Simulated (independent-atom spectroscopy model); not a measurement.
Simulated ion backscattering from a thin film (Rutherford cross sections with L'Ecuyer screening, mean atomic weights, no energy loss or resonances); ideal resolution, and atoms about as light as the ion give no peak. Conditions: 1 MeV ⁴He ions, scattering angle 150°.

Q: Which composition gives this spectrum?

```csv
energy (keV),relative intensity
819,21.0
897,100.0
```

In this model the signal per atom, relative to the largest, is 0.350 for the peak at 819, 1.00 for the peak at 897.

A. Ba₁₀As₃
B. Ba₅As₃
C. BaAs₂
D. BaAs₃

A: B. Assignments: 819 As, 897 Ba. Intensity over signal per atom gives As 21.0/0.350 ≈ 60, Ba 100.0/1.00 ≈ 100, in the ratio 3 : 5.
